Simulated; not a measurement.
Total density of states per atom from plane-wave PAW PBE, in 0.25 eV bins, energy from the Fermi level:

| E (eV) | states/eV/atom |
|---|---|
| -7.65 | 0.00 |
| -7.40 | 0.14 |
| -7.15 | 0.18 |
| -6.90 | 0.19 |
| -6.65 | 0.20 |
| -6.40 | 0.22 |
| -6.15 | 1.12 |
| -5.90 | 1.35 |
| -5.65 | 1.32 |
| -5.40 | 0.90 |
| -5.15 | 0.76 |
| -4.90 | 0.83 |
| -4.65 | 0.43 |
| -4.40 | 0.33 |
| -4.15 | 1.28 |
| -3.90 | 3.09 |
| -3.65 | 3.85 |
| -3.40 | 1.03 |
| -3.15 | 0.84 |
| -2.90 | 1.35 |
| -2.65 | 2.82 |
| -2.40 | 3.23 |
| -2.15 | 2.36 |
| -1.90 | 2.73 |
| -1.65 | 1.29 |
| -1.40 | 0.90 |
| -1.15 | 0.56 |
| -0.90 | 2.08 |
| -0.65 | 1.02 |
| -0.40 | 3.99 |
| -0.15 | 2.20 |
| 0.10 | 0.57 |
| 0.35 | 0.48 |
| 0.60 | 0.25 |
| 0.85 | 0.23 |
| 1.10 | 0.23 |
| 1.35 | 0.22 |
| 1.60 | 0.23 |
| 1.85 | 0.31 |
| 2.10 | 0.33 |
| 2.35 | 0.37 |
| 2.60 | 0.40 |
| 2.85 | 0.42 |
| 3.10 | 0.28 |
| 3.35 | 0.39 |
| 3.60 | 0.33 |
| 3.85 | 0.34 |
| 4.10 | 0.39 |
| 4.35 | 0.35 |
| 4.60 | 0.35 |
| 4.85 | 0.35 |

Question: Which of these materials gives this?
A) Au, flat honeycomb-type layer
B) Au, flat triangular-type layer
C) Pt, flat square-type layer
D) Au2Pt, P6/mmm layer

Answer: D, Au2Pt, P6/mmm layer

The layer was typed in or built on a layer type; whether it exists free-standing was not checked. It is flat by the symmetry kept. Symmetry was held in the PBE relaxation; its stability against distortions is not shown here. The run is not spin-polarised. Spin–orbit coupling is left out wherever it is not named.

Potentials: the later of the program's two PAW sets.
